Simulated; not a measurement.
## Rh: one structure

```
CELL_PARAMETERS angstrom
      0.00000     2.71636     2.71636
      2.71636     0.00000     2.71636
      2.71636     2.71636     0.00000
ATOMIC_POSITIONS crystal
  Rh 0.50000 0.50000 0.50000
  Rh 0.75000 0.75000 0.75000
```

**Question.** Convert this structure to an XYZ file.

**Answer.** 
```xyz
2
Lattice="0.0000 2.7164 2.7164 2.7164 0.0000 2.7164 2.7164 2.7164 0.0000" Properties=species:S:1:pos:R:3 pbc="T T T"
Rh     2.7164     2.7164     2.7164
Rh     4.0745     4.0745     4.0745
```

Cell and atoms are relaxed ones (PBEsol, not spin-polarised, no dispersion term). The cell is a decorated prototype, which may or may not be a known phase. (spglib and pymatgen; tolerance 0.01 Å.)
